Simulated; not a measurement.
## CsCl-type FrI

Level of theory: DFT, PBE, scalar-relativistic, no spin polarisation; plane waves to 600 eV with PAW datasets, Γ-centred 6×6×6 mesh, 0.05 eV Gaussian smearing. The datasets are the program's generated set soft_2.

```
CELL_PARAMETERS angstrom
4.74022 0.00000 0.00000
0.00000 4.74022 0.00000
0.00000 0.00000 4.74022
ATOMIC_POSITIONS crystal
Fr 0.00000 0.00000 0.00000
I 0.50000 0.50000 0.50000
```

This is a trial structure made by placing the elements on a prototype's sites, so it needn't be the stable form.

Task: Which orbitals make up the states within about 0.6 eV of each band edge?

Result: Valence edge: I 5p 98 %. Conduction edge: Fr 7s 79 %, I 5s 14 %. Shares are among the projected shells; the gap is 3.29 eV.

Density of states (tetrahedra, averaged over 0.5 eV; states/eV per cell of 2 atoms; energy in eV from the Fermi level; projections on Löwdin-orthogonalised atomic orbitals, summed over sites):

```csv
E,total,I 5p,Fr 7s,Fr 6p,I 5s
-3.10,0.1,0.1,0.0,0.0,0.0
-2.60,4.2,3.7,0.3,0.1,0.0
-2.10,4.9,4.7,0.1,0.1,0.0
-1.60,2.9,2.8,0.0,0.0,0.0
-1.10,0.0,0.0,0.0,0.0,0.0
-0.60,0.0,0.0,0.0,0.0,0.0
-0.10,0.0,0.0,0.0,0.0,0.0
0.40,0.0,0.0,0.0,0.0,0.0
0.90,0.0,0.0,0.0,0.0,0.0
1.40,0.0,0.0,0.0,0.0,0.0
1.90,0.0,0.0,0.0,0.0,0.0
2.40,0.1,0.0,0.1,0.0,0.0
2.90,1.0,0.1,0.5,0.0,0.0
3.40,2.8,0.1,1.0,0.0,0.0
3.90,3.1,0.1,0.5,0.0,0.0
4.40,2.2,0.0,0.2,0.0,0.0
4.90,3.3,0.0,0.1,0.0,0.0
```

Formal charges Fr⁺, I⁻ balance and leave closed shells on every ion, so a band insulator is expected, and the gap is 3.29 eV.

The lowest excitation takes an electron from I back to Fr, as in ionic insulators.

Semilocal functionals underestimate band gaps, commonly by a third or more. For elements this heavy, spin–orbit coupling would shift levels and gaps; it isn't included here.

Time and hardware: a run of the PBE single point behind this (2 atoms in its input) took 16 s (wall time) on 2 threads of Arm Neoverse V1, with a peak memory of 0.67 GiB. Command: `dft run input.yaml --threads 2 --pin off --max-ram 3072MiB --backend cpu --events-out ev --progress --plain --runs-dir out`. The host was shared, and the program was a development build.
